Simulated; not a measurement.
Here is an unrelaxed guess for Ca2SiSe4.

```
CELL_PARAMETERS angstrom
-2.77014 2.77014 5.56710
2.77014 -2.77014 5.56710
2.77014 2.77014 -5.56710
ATOMIC_POSITIONS crystal
Ca 0.75000 0.25000 0.50000
Ca 0.25000 0.75000 0.50000
Si 0.00000 0.00000 0.00000
Se 0.40000 0.40000 0.54000
Se 0.60000 0.14000 0.00000
Se 0.86000 0.86000 0.46000
Se 0.14000 0.60000 0.00000
```

Theory: DFT PBE, scalar-relativistic, plane waves, PAW. Settings: cutoff 420 eV, Γ-centred mesh 4×4×4 on the computed 7-atom cell, Gaussian smearing of 0.10 eV; no spin polarisation.

Energies over the elements count from the elements' standard structures at the same level, with no fitted energy shifts.

Q: How far from equilibrium is it?

A: The pressure is 20.8 GPa (the mean over three directions, positive in compression), the largest force is 5.50 eV/Å, and the energy is −0.06 eV/atom against the elements. The shortest distance is 2.38 Å.

Q: How much does it gain on relaxing, and where does it end?

A: Relaxing gains about 1.2 eV/atom in 15 ionic steps and ends at −1.215 eV/atom on the finer mesh. The symmetry stays I-42m (No. 121). The volume per atom grows by 40.0 %, from 24.4 to 34.2 Å³. The shortest distance goes from 2.38 Å (Ca–Se) to 2.30 Å (Si–Se). The ratio c/a of the conventional cell changes by a factor of 0.68. Conventional cell: a = 7.037 Å, c = 9.662 Å. Ca has 4 Se at 2.86 Å; around Si lie 4 Se at 2.30 Å; Se is surrounded by 1 Si at 2.30 Å and 2 Ca at 2.86 Å.

The last run used a 6×6×6 mesh for its 7-atom cell and Gaussian smearing of 0.02 eV. The reference form of Se is held partly by dispersion forces, which this level lacks. The relaxation can't lower the symmetry of the start. A later test with randomly moved atoms came back to the same energy, though modes that don't fit the test's cell weren't probed.

Wall times with 7 atoms in the input, where recorded: PBE single point, 8 s; PBE cell relaxation (2 runs), 95 s to 2.4 min each. They ran on one thread of Arm Neoverse V2. Launch command: `dft run input.yaml --threads 1 --pin off --max-ram 2560MiB --backend cpu --events-out ev --progress --plain --runs-dir out`. Each time covers all that its run computed. The hosts were shared with other jobs. The program was a development build.
